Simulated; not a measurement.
# MnS: relaxation

The command:

```bash
dft run input.yaml --threads 2 --pin off --max-ram 4096MiB --backend cpu --events-out ev --progress --plain --runs-dir out
```

input.yaml:

```yaml
crystal:
  lattice:
    - [5.17775854, 2.58887927, 2.58887927]
    - [2.58887927, 5.17775854, 2.58887927]
    - [2.58887927, 2.58887927, 5.17775854]
  atoms:
    - { symbol: Mn, position: [0.0, 0.0, 0.0], spin: 5.0 }
    - { symbol: Mn, position: [0.5, 0.5, 0.5], spin: -5.0 }
    - { symbol: S, position: [0.25, 0.25, 0.25] }
    - { symbol: S, position: [0.75, 0.75, 0.75] }
kpoints:
  mp_grid: { grid: [6, 6, 6], shift: [0, 0, 0] }
magnetization:
  spin_polarized: true
scf:
  occupations: { method: gaussian, width: 0.0468 }
  lower_state_search: "off"
hamiltonian:
  pseudopotentials: { kind: paw }
  xc: pbe
  hubbard:
    projectors: all-electron-ortho-atomic
    sites: [{ species: Mn, l: d, u_eff: 1.85 }]
basis:
  ecutwfc: 420
  fft_grid_basis: typed
relax:
  max_steps: 40
  cell: { p_target: 0.0 }
output:
  forces: true
  stress: true
  eigenvalues: true
  bader: true
  populations: true
  elf: true
  write_potential: true
  volumetric_format: npy
  dos:
    e_range: [-12, 8]
    de: 0.05
    projected: { site_lists: { Mn: [Mn], S: [S] } }
checkpoint:
  read: saved_state
```

Origin of the cell: a known structure type with other elements, at an estimated volume, so it need not be a known compound.

The saved state is a converged single point of the same cell, with its larger moments on Mn1 up, Mn2 down.

Steps («new basis» is an SCF on plane waves selected anew at the same cell):

```
step  ΔF (meV/atom)  max force component (eV/Å)  P (GPa)  volume (Å³)  SCF iterations   step was
   1            0.0                       0.000     1.66        69.41               7   accepted
   2           -1.9                       0.000     0.22        70.65               5   accepted
   3           -2.0                       0.000    -0.01        70.86               4   accepted
   4           -2.0                       0.000    -0.01        70.86               7  new basis
```

Step 1, with forces in eV/Å:

```xyz
4
Lattice="5.178 2.589 2.589 2.589 5.178 2.589 2.589 2.589 5.178" Properties=species:S:1:pos:R:3:forces:R:3 pbc="T T T" step=1
Mn    0.000    0.000    0.000    0.000    0.000    0.000
Mn    5.178    5.178    5.178    0.000    0.000    0.000
S     2.589    2.589    2.589    0.000    0.000    0.000
S     7.767    7.767    7.767    0.000    0.000    0.000
```

Step 2, with forces in eV/Å:

```xyz
4
Lattice="5.189 2.575 2.575 2.575 5.189 2.575 2.575 2.575 5.189" Properties=species:S:1:pos:R:3:forces:R:3 pbc="T T T" step=2
Mn    0.000    0.000    0.000    0.000    0.000    0.000
Mn    5.169    5.169    5.169    0.000    0.000    0.000
S     2.585    2.585    2.585    0.000    0.000    0.000
S     7.754    7.754    7.754    0.000    0.000    0.000
```

Step 4, with forces in eV/Å:

```xyz
4
Lattice="5.200 2.586 2.586 2.586 5.200 2.586 2.586 2.586 5.200" Properties=species:S:1:pos:R:3:forces:R:3 pbc="T T T" step=4
Mn    0.000    0.000    0.000    0.000    0.000    0.000
Mn    5.186    5.186    5.186    0.000    0.000    0.000
S     2.593    2.593    2.593    0.000    0.000    0.000
S     7.779    7.779    7.779    0.000    0.000    0.000
```

```yaml
Free_energy_lowered_by: 2.0 meV/atom
Volume_change: 2.10 %
Final_pressure: -0.01 GPa
Relaxation_steps_listed: 4
Site_moments_at_the_end_small_spheres_which_read_low: Mn1 +4.3, Mn2 -4.3 μB
Total_moment: 0.00 μB
```

Caveats: the magnetic state was chosen at the start cell and may not be the lowest after relaxing; the relaxation held the start's symmetry, so the end may be a saddle point.

It ran for 32 s on 2 threads of Arm Neoverse V1, on a shared host, peak memory 0.56 GiB, from a saved density.
